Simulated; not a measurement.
AlN: tetragonal, a = 5.2943 Å, b = 5.2943 Å, c = 3.1090 Å, α = 90.00°, β = 90.00°, γ = 90.00°.

Task: Compute d for (111) and (3 1 -2) and their interplanar angle.

Result: d(111) = 2.392 Å, d(3 1 -2) = 1.139 Å, angle between normals 100.1°; both lie in the zone [-3 5 -2].

Task: Give the spacings of the planes (1 -1 0) and (-1 2 0) and the angle between them.

Result: d(1 -1 0) = 3.744 Å, d(-1 2 0) = 2.368 Å, angle between normals 161.6°; both lie in the zone [001].

Task: Give the spacings of the planes (212) and (211) and the angle between them.

Result: d(212) = 1.299 Å, d(211) = 1.884 Å, angle between normals 19.4°; both lie in the zone [-1 2 0].

The structure was relaxed: PBEsol, not spin-polarised, no dispersion term. These elements were put into this structure type; it need not be a real phase. Analysis: spglib and pymatgen, 0.01 Å.
